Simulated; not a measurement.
**AcSi2 in the MoSi2-type structure**

Method: PBEsol, scalar-relativistic; no spin polarisation; PAW, 600 eV, Γ-centred 10×10×10 mesh, 0.05 eV Gaussian smearing; PAW files: the program's generated set soft_2.

```xyz
3
Lattice="-2.2156 2.2156 4.1915 2.2156 -2.2156 4.1915 2.2156 2.2156 -4.1915" Properties=species:S:1:pos:R:3 pbc="T T T"
Ac    0.0000    0.0000    0.0000
Si    0.0000    0.0000    3.0787
Si    0.0000    0.0000    5.3042
```

This is a trial structure made by placing the elements on a prototype's sites, so it needn't be the stable form.

The run above is the reference. The same cell was run again with other input settings; several of them aren't fit for production, so the rows show the settings' effect and aren't properties of the material.

| keys changed | outcome | ΔE (meV/atom) | P (GPa) | gap on the mesh (eV) | cell moment (μB) | largest force component (eV/Å) | SCF iterations | rough core-seconds | new warnings |
| --- | --- | --- | --- | --- | --- | --- | --- | --- | --- |
| none (reference) | converged | 0.0 | 0.0 | metal | – | 0.001 | – | – | – |
| hamiltonian.hubbard: {"sites": [{"species": "Ac", "l": "f", "u_eff": 4.0}], "double_counting": "fll"} | converged | – | 1.7 | metal | – | 0.094 | 7 | 21 | filled band counts differ across k points |
| basis.ecutwfc: 600 → "700 eV" | converged | -0.1 | 0.0 | metal | – | 0.001 | 7 | 15 | – |
| scf.eigensolver.kind: "davidson"; basis.precision: "f64" | converged | 0.0 | 0.0 | metal | – | 0.001 | 8 | 23 | – |

ΔE is the energy with the smearing extrapolated to zero. It is left out where the change alters the Hamiltonian or the spin treatment. The varied runs start from atomic densities (corrected by the program's trained start where that serves), with the default search for lower states unless a row changes it.

(1) What happens with these changes: scf.occupations.width: 0.05 → null; scf.occupations.method: "gaussian" → "tetrahedron"; scf.mixing.preconditioner: "resta"; hamiltonian.hubbard: {"sites": [{"species": "Ac", "l": "f", "u_eff": 1.0}], "double_counting": "fll"}?

Answer:

(1) outcome converged, P (GPa) 0.5, gap on the mesh (eV) metal, largest force component (eV/Å) 0.079, SCF iterations 7, rough core-seconds 19, new warnings band table not solved further; filled band counts differ across k points; tetrahedron derivatives may miss energy slope.

2 further runs (cut off, refused for memory, with changed atoms or starts, or in doubt) are left out.

Of the reference: For elements this heavy, spin–orbit coupling would shift levels and gaps; it isn't included here. The cell is a metal with an odd number of electrons, and spin polarisation wasn't tried.
